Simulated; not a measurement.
Li:
```
Li
1.0
    0.00000     2.11680     2.11680
    2.11680     0.00000     2.11680
    2.11680     2.11680     0.00000
Li
1
Direct
  0.00000   0.00000   0.00000
```

Relaxed with plane-wave PAW LDA. Indices refer to the conventional cell of Fm-3m, a = 4.234 Å, b = 4.234 Å, c = 4.234 Å, α = 90.00°, β = 90.00°, γ = 90.00°.

Task: Simulate the powder diffraction pattern (neutron, λ = 1.5401 Å; lines above 1 %) up to 2θ = 90°.

Result: Simulated powder pattern, neutron, λ = 1.5401 Å (kinematic, ideal powder, no thermal factors, coherent scattering alone; the 30 strongest lines at most, above 1 %, up to 2θ = 90°):

| 2θ (°) | d (Å) | I/Imax (%) | hkl |
|---|---|---|---|
| 36.73 | 2.444 | 100 | (111) |
| 42.67 | 2.117 | 57 | (200) |
| 61.92 | 1.497 | 62 | (220) |
| 74.21 | 1.276 | 97 | (311) |
| 78.11 | 1.222 | 31 | (222) |

The first step of the workflow began from a Materials Project structure, measured or hypothetical; the Crystallography Open Database files this formula in space group No. 225, but the cells were not matched. It is not the phase usual at ambient conditions (space group No. 229). The LDA relaxation kept the symmetry of its start; its stability against distortions is not shown here.

Potentials: the later of the program's two PAW sets.
